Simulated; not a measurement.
ScSi (CsCl type), relaxed and computed with several functionals (plane waves, PAW).

| functional | a (Å) | ΔH_f (eV/atom) | B₀ by P(V) fit (GPa) |
|---|---|---|---|
| r²SCAN | 3.322 | -0.39 | 87.8 |
| PBEsol | 3.282 | -0.48 | 91.7 |
| PBE | 3.320 | -0.41 | 85.6 |

Constructed cells (a structure type filled with these elements, in neither database checked): ScSi, CsCl type. Unstable at this level: ScSi, CsCl type with r²SCAN; ScSi, CsCl type with PBEsol. All cells were relaxed under the symmetry of their starts (and spin orders); stability against distortions was not tested throughout. Named crystals with no word on spin ran without spin polarisation.

Potentials: the earlier of the program's two PAW sets. The files were generated under PBE; for other functionals the program regenerates the frozen cores, and for LDA and PBEsol the local potential too.

The program is a plane-wave DFT code.

Formation energies count from the lowest solids of the elements computed at the same level, not from gases.
